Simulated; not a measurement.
InHg:
```
InHg
1.0
    1.79853     1.03838     4.37398
   -1.79853     1.03838     4.37398
    0.00000    -2.07677     4.37398
In Hg
1 1
Direct
  0.50000   0.50000   0.50000
  0.00000   0.00000   0.00000
```

Relaxed with PBEsol. Special points in fractions of this cell's reciprocal vectors: Γ (0.000, 0.000, 0.000); T (0.500, 0.500, 0.500); H2 (0.796, 0.204, 0.500); H0 (0.500, -0.204, 0.204); L (0.500, 0.000, 0.000); S0 (0.352, -0.352, 0.000); S2 (0.648, 0.000, 0.352); F (0.500, 0.000, 0.500).

Problem. List the band energies nearest the Fermi level at these points for PBEsol in a plane-wave PAW code.

Solution. In eV from the Fermi level; about four levels below and three above (degenerate sets whole), none deeper than 8.9 eV; points with the same levels are listed once.

| k | below | above |
|---|---|---|
| Γ | -7.13 -7.13 -6.92 -6.92 -0.97 | 0.58 6.38 6.38 |
| T | -7.22 -7.22 -6.98 -6.98 -6.81 | 7.58 7.58 8.40 8.40 |
| H2 | -3.19 -2.72 -1.61 -1.12 | 3.87 4.52 9.12 |
| L | -7.18 -6.60 -4.99 -4.33 | 1.99 2.10 5.29 |
| S0 | -6.99 -3.29 -2.86 -1.73 | 0.53 1.51 6.38 |
| F | -3.80 -3.15 -1.25 -0.56 | 2.62 7.12 9.01 |

Space group R-3m. The workflow started from an entry of the Crystallography Open Database (COD). Whether it is the stable phase at ambient conditions was not checked. The PBEsol relaxation kept the symmetry of its start; its stability against distortions is not shown here. Scalar-relativistic: spin–orbit coupling is off unless named, which matters more the heavier the elements.

Potentials: the later of the program's two PAW sets.
